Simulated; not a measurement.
Polymorphs of PbS, each relaxed with LDA (plane waves, PAW):

A: rock salt (Fm-3m)
a = 5.845 Å, b = 5.845 Å, c = 5.845 Å, α = 90.00°, β = 90.00°, γ = 90.00°

```csv
atom,site,symmetry,x,y,z
Pb,4a,m-3m,0.0000,0.0000,0.0000
S,4b,m-3m,0.5000,0.5000,0.5000
```

B: P4/nmm
a = b = 4.9887 Å, c = 3.8990 Å, α = β = γ = 90.00°

```csv
atom,site,symmetry,x,y,z
Pb,2c,4mm,0.5000,0.0000,0.3305
S,2a,-4m2,0.0000,0.0000,0.0000
```

Question: Put the candidates in order of energy per atom at 0 K, lowest first, for LDA.

Answer: A (+0 meV/atom), B (+151 meV/atom)

Question: Give each one's gap.

Answer: A 0.07 eV; B 0.31 eV.

Typed or built starts, not in the databases checked: B. Not the usual ambient phase: B. Weakly bound layers, chains or molecules computed without a dispersion correction, so cells and soft constants are ill determined: B. Unstable at this level: B (elastically). A is elastically stable, but its optical phonons at Γ are real on a 9×9×9 k-mesh and imaginary on an 8×8×8 one, so these runs don't show it to be unstable. All cells were relaxed under the symmetry of their starts (and spin orders); stability against distortions was not tested throughout. Scalar-relativistic: spin–orbit coupling is off unless named, which matters more the heavier the elements.

Energies hold the estimated change up to a 700 eV cutoff; steps of a few meV lie near the error of the meshes.

Potentials: the earlier of the program's two PAW sets. The files were generated under PBE; for other functionals the program regenerates the frozen cores, and for LDA and PBEsol the local potential too.
